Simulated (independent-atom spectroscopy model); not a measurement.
## Data sheet for KBrF₄ from an independent-atom model

Density 3.065 g/cm³ (from a cell in the Crystallography Open Database); formula mass 195 g/mol; mass fractions K 20.0 %, Br 41.0 %, F 39.0 %.

**Neutron scattering length density.** Computed from tabulated neutron scattering lengths and cross sections; absorption goes as the wavelength, and magnetic scattering is left out.

Wavelength 1.54 Å.

```
Scattering length density                                : 3.13 × 10⁻⁶ Å⁻²
Critical q                                               : 0.0125 Å⁻¹
Absorption coefficient                                   : 0.0733 cm⁻¹
Incoherent coefficient                                   : 0.00353 cm⁻¹
N × coherent cross section (no crystal structure)        : 0.223 cm⁻¹
1/e length, absorption and incoherent                    : 130 mm
X-ray scattering length density at Cu Kα (rₑNΣf₁, Henke) : 24.0 × 10⁻⁶ Å⁻²
```

**Ion backscattering.** Simulated ion backscattering from a thin film (Rutherford cross sections with L'Ecuyer screening, mean atomic weights, no energy loss or resonances); ideal resolution, and atoms about as light as the ion give no peak.

Conditions: 2.3 MeV ⁴He ions, scattering angle 150°.

| energy (keV) | assignment | relative intensity | kinematic factor | cross section (b/sr) |
| --- | --- | --- | --- | --- |
| 1035 | F | 24.6 | 0.4498 | 0.0842 |
| 1567 | K | 29.1 | 0.6815 | 0.398 |
| 1908 | Br | 100.0 | 0.8293 | 1.37 |
